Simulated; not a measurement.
Question: CoSi in space group P2_13 (No. 198; Co on 4a, Si on 4a) is relaxed with r²SCAN (plane waves, PAW). What lattice parameters of the conventional cell result?

Answer: a = 4.383 Å.

Question: Give the free coordinates with the occupied sites.

Answer: In one choice of origin and axes:

| atom | site | symmetry | x | y | z |
|---|---|---|---|---|---|
| Co | 4a | .3. | 0.1458 | 0.1458 | 0.1458 |
| Si | 4a | .3. | 0.8435 | 0.8435 | 0.8435 |

Question: Is it a metal or does it have a gap at this level?

Answer: No gap at this level.

Symmetry was held in the r²SCAN relaxation. No spin polarisation was allowed.

Potentials: the earlier of the program's two PAW sets.
